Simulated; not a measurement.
**Relaxation of Zr₁₆Ge**

All numbers below come from DFT PBE, scalar-relativistic, plane waves, PAW. Settings: 420 eV cutoff, 3×3×3 k-mesh, Gaussian smearing of 0.10 eV, no spin polarisation.

What was changed: Ge on a Zr site beside a Zr vacancy, charge +0, atoms relaxed.


Spin polarisation was left out.

Command:

```bash
dft run input.yaml --threads 4 --pin off --max-ram 8192MiB --backend cpu --events-out ev --progress --plain --runs-dir out
```

Input:

```yaml
crystal:
  lattice:
    - [4.8517212588, -2.8011425748, 5.165465592]
    - [0.0, 5.6022851496, 5.165465592]
    - [-4.8517212588, -2.8011425747, 5.165465592]
  atoms:
    - { symbol: Ge, position: [0.3055555556, 0.3055555556, 0.6388888889] }
    - { symbol: Zr, position: [0.9722222222, 0.6388888889, 0.6388888889] }
    - { symbol: Zr, position: [0.6388888889, 0.3055555556, 0.3055555556] }
    - { symbol: Zr, position: [0.9722222222, 0.3055555556, 0.9722222222] }
    - { symbol: Zr, position: [0.3055555556, 0.6388888889, 0.3055555556] }
    - { symbol: Zr, position: [0.6388888889, 0.9722222222, 0.6388888889] }
    - { symbol: Zr, position: [0.9722222222, 0.9722222222, 0.3055555556] }
    - { symbol: Zr, position: [0.6388888889, 0.6388888889, 0.9722222222] }
    - { symbol: Zr, position: [0.3055555556, 0.9722222222, 0.9722222222] }
    - { symbol: Zr, position: [0.3611111111, 0.6944444444, 0.6944444444] }
    - { symbol: Zr, position: [0.0277777778, 0.3611111111, 0.3611111111] }
    - { symbol: Zr, position: [0.3611111111, 0.3611111111, 0.0277777778] }
    - { symbol: Zr, position: [0.6944444444, 0.6944444444, 0.3611111111] }
    - { symbol: Zr, position: [0.0277777778, 0.0277777778, 0.6944444444] }
    - { symbol: Zr, position: [0.3611111111, 0.0277777778, 0.3611111111] }
    - { symbol: Zr, position: [0.0277777778, 0.6944444444, 0.0277777778] }
    - { symbol: Zr, position: [0.6944444444, 0.0277777778, 0.0277777778] }
basis:
  ecutwfc: 420
  xc_grid: 2
kpoints:
  mp_grid: { grid: [3, 3, 3], shift: [0.0, 0.0, 0.0] }
hamiltonian:
  xc: pbe
scf:
  occupations: { method: gaussian, width: 0.1 }
output:
  forces: true
  stress: false
  eigenvalues: true
relax:
  adjacent_minimum: "off"
  f_tol: 0.02
  max_steps: 60
```

F is the free energy.

Steps:

```
step F − F(1) (eV) largest force component (eV/Å)
   1         0.0000                           0.583
   2        -0.4092                           0.294
   3        -0.4567                           0.073
   4        -0.4547                           0.086
   5        -0.4623                           0.014
```

Relaxed structure:

```yaml
crystal:
  lattice:
    - [4.85172, -2.80114, 5.16547]
    - [0.00000, 5.60229, 5.16547]
    - [-4.85172, -2.80114, 5.16547]
  atoms:
    - { symbol: Ge, position: [0.28552, 0.30386, 0.63719] }
    - { symbol: Zr, position: [0.96982, 0.63868, 0.64255] }
    - { symbol: Zr, position: [0.62379, 0.32427, 0.32433] }
    - { symbol: Zr, position: [0.96982, 0.30922, 0.97201] }
    - { symbol: Zr, position: [0.30372, 0.63858, 0.30294] }
    - { symbol: Zr, position: [0.62379, 0.99100, 0.65761] }
    - { symbol: Zr, position: [0.96917, 0.97867, 0.31200] }
    - { symbol: Zr, position: [0.63238, 0.63762, 0.97095] }
    - { symbol: Zr, position: [0.30372, 0.96961, 0.97191] }
    - { symbol: Zr, position: [0.37521, 0.66747, 0.67946] }
    - { symbol: Zr, position: [0.04144, 0.35359, 0.35530] }
    - { symbol: Zr, position: [0.37521, 0.34613, 0.00080] }
    - { symbol: Zr, position: [0.69642, 0.70671, 0.35723] }
    - { symbol: Zr, position: [0.04144, 0.02197, 0.68692] }
    - { symbol: Zr, position: [0.36719, 0.03618, 0.36951] }
    - { symbol: Zr, position: [0.03050, 0.69144, 0.02477] }
    - { symbol: Zr, position: [0.69642, 0.02390, 0.04004] }
```

The run converged. The run took 90 s on 4 threads of Arm Neoverse V2, on a shared host, peak memory 1.3 GiB.